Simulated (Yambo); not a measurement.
Absorption of MgWO₄ (space group P2/c, No. 13) with and without the electron-hole interaction (Yambo, PBEsol bands; 4×4×4 mesh, 18 valence and 7 conduction bands, static screening with 96 bands and a 3 Ry block, scissor 2.00 eV, Tamm-Dancoff; field along x). Axes are Cartesian, with cell vectors (Å) (4.69, 0.00, 0.00), (0.00, 5.69, 0.00), (-0.05, 0.00, 4.94).

```json
[
 {"E (eV)": "3.40", "Im ε, BSE": "0.05", "Im ε, independent quasiparticles": "0.08"},
 {"E (eV)": "3.50", "Im ε, BSE": "0.06", "Im ε, independent quasiparticles": "0.08"},
 {"E (eV)": "3.60", "Im ε, BSE": "0.06", "Im ε, independent quasiparticles": "0.09"},
 {"E (eV)": "3.70", "Im ε, BSE": "0.07", "Im ε, independent quasiparticles": "0.10"},
 {"E (eV)": "3.80", "Im ε, BSE": "0.07", "Im ε, independent quasiparticles": "0.10"},
 {"E (eV)": "3.90", "Im ε, BSE": "0.08", "Im ε, independent quasiparticles": "0.11"},
 {"E (eV)": "4.00", "Im ε, BSE": "0.09", "Im ε, independent quasiparticles": "0.12"},
 {"E (eV)": "4.10", "Im ε, BSE": "0.10", "Im ε, independent quasiparticles": "0.13"},
 {"E (eV)": "4.20", "Im ε, BSE": "0.12", "Im ε, independent quasiparticles": "0.14"},
 {"E (eV)": "4.30", "Im ε, BSE": "0.14", "Im ε, independent quasiparticles": "0.15"},
 {"E (eV)": "4.40", "Im ε, BSE": "0.18", "Im ε, independent quasiparticles": "0.17"},
 {"E (eV)": "4.50", "Im ε, BSE": "0.24", "Im ε, independent quasiparticles": "0.18"},
 {"E (eV)": "4.60", "Im ε, BSE": "0.29", "Im ε, independent quasiparticles": "0.20"},
 {"E (eV)": "4.70", "Im ε, BSE": "0.33", "Im ε, independent quasiparticles": "0.22"},
 {"E (eV)": "4.80", "Im ε, BSE": "0.36", "Im ε, independent quasiparticles": "0.25"},
 {"E (eV)": "4.90", "Im ε, BSE": "0.41", "Im ε, independent quasiparticles": "0.29"},
 {"E (eV)": "5.00", "Im ε, BSE": "0.52", "Im ε, independent quasiparticles": "0.33"},
 {"E (eV)": "5.10", "Im ε, BSE": "0.67", "Im ε, independent quasiparticles": "0.38"},
 {"E (eV)": "5.20", "Im ε, BSE": "0.94", "Im ε, independent quasiparticles": "0.45"},
 {"E (eV)": "5.30", "Im ε, BSE": "1.18", "Im ε, independent quasiparticles": "0.56"},
 {"E (eV)": "5.40", "Im ε, BSE": "1.34", "Im ε, independent quasiparticles": "0.71"},
 {"E (eV)": "5.50", "Im ε, BSE": "1.56", "Im ε, independent quasiparticles": "0.96"},
 {"E (eV)": "5.60", "Im ε, BSE": "1.94", "Im ε, independent quasiparticles": "1.37"},
 {"E (eV)": "5.70", "Im ε, BSE": "2.41", "Im ε, independent quasiparticles": "1.93"},
 {"E (eV)": "5.80", "Im ε, BSE": "2.82", "Im ε, independent quasiparticles": "2.58"},
 {"E (eV)": "5.90", "Im ε, BSE": "3.00", "Im ε, independent quasiparticles": "3.29"},
 {"E (eV)": "6.00", "Im ε, BSE": "3.00", "Im ε, independent quasiparticles": "4.10"},
 {"E (eV)": "6.10", "Im ε, BSE": "2.69", "Im ε, independent quasiparticles": "5.21"},
 {"E (eV)": "6.20", "Im ε, BSE": "2.44", "Im ε, independent quasiparticles": "6.51"},
 {"E (eV)": "6.30", "Im ε, BSE": "2.41", "Im ε, independent quasiparticles": "7.92"},
 {"E (eV)": "6.40", "Im ε, BSE": "2.33", "Im ε, independent quasiparticles": "8.68"},
 {"E (eV)": "6.50", "Im ε, BSE": "2.21", "Im ε, independent quasiparticles": "8.79"},
 {"E (eV)": "6.60", "Im ε, BSE": "2.10", "Im ε, independent quasiparticles": "8.96"},
 {"E (eV)": "6.70", "Im ε, BSE": "1.95", "Im ε, independent quasiparticles": "9.18"},
 {"E (eV)": "6.80", "Im ε, BSE": "1.89", "Im ε, independent quasiparticles": "9.34"},
 {"E (eV)": "6.90", "Im ε, BSE": "1.76", "Im ε, independent quasiparticles": "8.82"},
 {"E (eV)": "7.00", "Im ε, BSE": "1.76", "Im ε, independent quasiparticles": "7.97"},
 {"E (eV)": "7.10", "Im ε, BSE": "1.69", "Im ε, independent quasiparticles": "7.35"},
 {"E (eV)": "7.20", "Im ε, BSE": "1.68", "Im ε, independent quasiparticles": "6.92"},
 {"E (eV)": "7.30", "Im ε, BSE": "1.56", "Im ε, independent quasiparticles": "6.54"},
 {"E (eV)": "7.40", "Im ε, BSE": "1.55", "Im ε, independent quasiparticles": "6.03"},
 {"E (eV)": "7.50", "Im ε, BSE": "1.51", "Im ε, independent quasiparticles": "5.42"},
 {"E (eV)": "7.60", "Im ε, BSE": "1.59", "Im ε, independent quasiparticles": "4.83"},
 {"E (eV)": "7.70", "Im ε, BSE": "1.53", "Im ε, independent quasiparticles": "4.35"},
 {"E (eV)": "7.80", "Im ε, BSE": "1.50", "Im ε, independent quasiparticles": "3.96"},
 {"E (eV)": "7.90", "Im ε, BSE": "1.37", "Im ε, independent quasiparticles": "3.64"},
 {"E (eV)": "8.00", "Im ε, BSE": "1.43", "Im ε, independent quasiparticles": "3.44"},
 {"E (eV)": "8.10", "Im ε, BSE": "1.41", "Im ε, independent quasiparticles": "3.25"},
 {"E (eV)": "8.20", "Im ε, BSE": "1.54", "Im ε, independent quasiparticles": "3.11"},
 {"E (eV)": "8.30", "Im ε, BSE": "1.60", "Im ε, independent quasiparticles": "2.96"},
 {"E (eV)": "8.40", "Im ε, BSE": "1.73", "Im ε, independent quasiparticles": "2.82"},
 {"E (eV)": "8.50", "Im ε, BSE": "1.67", "Im ε, independent quasiparticles": "2.72"},
 {"E (eV)": "8.60", "Im ε, BSE": "1.72", "Im ε, independent quasiparticles": "2.64"},
 {"E (eV)": "8.70", "Im ε, BSE": "1.69", "Im ε, independent quasiparticles": "2.56"},
 {"E (eV)": "8.80", "Im ε, BSE": "1.67", "Im ε, independent quasiparticles": "2.40"},
 {"E (eV)": "8.90", "Im ε, BSE": "1.78", "Im ε, independent quasiparticles": "2.19"},
 {"E (eV)": "9.00", "Im ε, BSE": "1.80", "Im ε, independent quasiparticles": "2.01"},
 {"E (eV)": "9.10", "Im ε, BSE": "1.66", "Im ε, independent quasiparticles": "1.89"},
 {"E (eV)": "9.20", "Im ε, BSE": "1.53", "Im ε, independent quasiparticles": "1.89"},
 {"E (eV)": "9.30", "Im ε, BSE": "1.64", "Im ε, independent quasiparticles": "1.92"},
 {"E (eV)": "9.40", "Im ε, BSE": "1.79", "Im ε, independent quasiparticles": "1.91"},
 {"E (eV)": "9.50", "Im ε, BSE": "2.07", "Im ε, independent quasiparticles": "1.88"}
]
```

The scissor comes from a G0W0 run whose convergence isn't established. Broadening 0.15 eV. The band window holds all transitions up to 9.5 eV. Fine structure above the onset can come from the mesh.

Spin-orbit coupling is left out, which matters for elements this heavy: edges can move by tenths of an eV.

Geometry of the Materials Project entry, not relaxed at this level; primitive cell a = 4.6851 Å, b = 5.6897 Å, c = 4.9386 Å, α = 90.00°, β = 90.55°, γ = 90.00°.

The structure is a Materials Project entry; no match was found in the copy of COD used, and its stability was not checked.
